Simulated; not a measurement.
Li₂NiO₂:
Space group P-3m1 (No. 164); a = 3.136 Å, b = 3.136 Å, c = 5.030 Å, α = 90.00°, β = 90.00°, γ = 120.00°

```
atom  site  symmetry       x       y       z
----  ----  --------  ------  ------  ------
Li      2d       3m.  0.6667  0.3333  0.1485
Ni      1b      -3m.  0.0000  0.0000  0.5000
O       2d       3m.  0.3333  0.6667  0.2668
```
The run is spin-polarised.

Relaxed at zero pressure with plane-wave PAW PBE.

Problem. The volume is lowered by 3 % and shape and atoms relax at that volume. What pressure results, and how do the axes share the change?

Solution. 3.7 GPa; a -0.8 %, b -0.8 %, c -1.5 %; the energy rises by 3 meV/atom.

Problem. Give the new structure.

Solution. 
Space group P-3m1 (No. 164); a = 3.111 Å, b = 3.111 Å, c = 4.956 Å, α = 90.00°, β = 90.00°, γ = 120.00°

```json
[
 {"atom": "Li", "site": "2d", "symmetry": "3m.", "x": "0.6667", "y": "0.3333", "z": "0.1464"},
 {"atom": "Ni", "site": "1b", "symmetry": "-3m.", "x": "0.0000", "y": "0.0000", "z": "0.5000"},
 {"atom": "O", "site": "2d", "symmetry": "3m.", "x": "0.3333", "y": "0.6667", "z": "0.2652"}
]
```

The phase is kept; no other phase was compared at this pressure.

The workflow started from a Materials Project entry (that database holds measured and hypothetical structures alike); the Crystallography Open Database copy checked does not list it. COD files the formula under space group No. 71, so this cell is another polymorph or a model. Whether it is the stable phase at ambient conditions was not checked. Symmetry was held in the PBE relaxation; its stability against distortions is not shown here. Magnetic state: ferromagnetic, chosen from 5 collinear starts compared on coarse meshes (ties went to the first, and starts can fall back to one state), not a proven ground state. No Hubbard U is applied.

Potentials: the later of the program's two PAW sets.
